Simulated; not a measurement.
Ba (bcc (W type)), relaxed with PBEsol (plane waves, PAW): a = b = c = 4.8766 Å, α = β = γ = 90.00°.

Task: The same phase is relaxed and computed with LDA in the same code. What is the cell now?

Result: a = 4.751 Å, b = 4.751 Å, c = 4.751 Å, α = 90.00°, β = 90.00°, γ = 90.00°.

Relaxed far from the usual cell of the phase: Ba, bcc (W type) with LDA. All cells were relaxed under the symmetry of their starts (and spin orders); stability against distortions was not tested throughout. Scalar-relativistic: spin–orbit coupling is off unless named, which matters more the heavier the elements.

Potentials: the earlier of the program's two PAW sets. The files were generated under PBE; for other functionals the program regenerates the frozen cores, and for LDA and PBEsol the local potential too.

The program is a plane-wave DFT code.
